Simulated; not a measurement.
# Data sheet: InN (DFT)

InN:
```
InN
1.0
    0.00000     2.31921     2.31921
    2.31921     0.00000     2.31921
    2.31921     2.31921     0.00000
In N
1 1
Direct
  0.50000   0.50000   0.50000
  0.00000   0.00000   0.00000
```

Space group Fm-3m (No. 225), rock salt; conventional cell a = 4.6384 Å, b = 4.6384 Å, c = 4.6384 Å, α = 90.00°, β = 90.00°, γ = 90.00°.

Method: HSE06 in a plane-wave PAW code. Geometry: relaxed at this level of theory. Other levels are named where they apply.

### Cell and energy

* **Volume per atom**: 12.47 Å³
* **Density**: 8.57 g/cm³

### Electronic structure

- Band gap = 1.05 eV (indirect)
- Valence-band maximum = at L
- Conduction-band minimum = at Γ
- Smallest direct gap on the standard path = 1.94 eV

### Mechanics

Bulk modulus (Birch–Murnaghan fit): 1920 kbar
Pressure derivative B′: 4.7

### Charges

Bader charges: In +1.67, N -1.67 e

This is a known high-pressure phase of the composition, computed here at zero pressure and temperature. The cell was relaxed with HSE06 under the symmetry of its start; whether a distortion lowers the energy is not shown. The hybrid was solved on a coarse mesh, the path and, where they were found, the r²SCAN edge points; its band edges are the extreme levels among these. Scalar-relativistic: spin–orbit coupling is off unless named, which matters more the heavier the elements.

Potentials: the later of the program's two PAW sets.
